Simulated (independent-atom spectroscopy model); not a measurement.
**X-ray reflectivity of Bi₂Se₃ / In / ZnO / Sc / GaN**

Calculated: specular X-ray reflectivity by Parratt recursion with Névot-Croce roughness and Henke factors; no beam divergence or background; θ is the grazing angle of incidence, not 2θ. Photon energy 6930.3 eV; layers from the top.

```csv
layer,density (g/cm³),thickness (nm),roughness of its top (nm)
Bi₂Se₃,6.39,14.1,0.43
In,6.83,2.09,0.64
ZnO,5.27,3.36,0.7
Sc,2.74,6.12,0.67
GaN,6.15,substrate,0.58
```

(θ (°), log₁₀ R): (0.090, -0.02), (0.130, -0.03), (0.170, -0.05), (0.210, -0.06), (0.250, -0.08), (0.290, -0.11), (0.330, -0.17), (0.370, -0.39), (0.410, -0.47), (0.450, -1.47), (0.490, -1.35), (0.530, -1.09), (0.570, -1.39), (0.610, -2.24), (0.650, -2.22), (0.690, -1.93), (0.730, -2.11), (0.770, -2.62), (0.810, -2.62), (0.850, -2.37), (0.890, -2.44), (0.930, -2.79), (0.970, -3.11), (1.010, -2.93), (1.050, -2.90), (1.090, -3.22), (1.130, -3.70), (1.170, -3.18), (1.210, -2.88), (1.250, -2.90), (1.290, -3.24), (1.330, -4.29), (1.370, -4.05), (1.410, -3.40), (1.450, -3.29), (1.490, -3.46), (1.530, -3.86), (1.570, -4.16), (1.610, -4.04), (1.650, -4.06), (1.690, -4.30), (1.730, -4.34), (1.770, -4.08), (1.810, -3.97), (1.850, -4.12), (1.890, -4.56), (1.930, -4.87), (1.970, -4.46), (2.010, -4.29), (2.050, -4.42), (2.090, -4.85), (2.130, -5.14), (2.170, -4.71), (2.210, -4.53), (2.250, -4.62), (2.290, -4.97), (2.330, -5.36), (2.370, -5.14), (2.410, -4.95), (2.450, -5.01)

The reflectivity stays below one half from 0.37° on. Away from its ends the grid shows 11 minima deeper than 0.02 in log₁₀ R, and log₁₀ R is -5.0 at 2.45°.
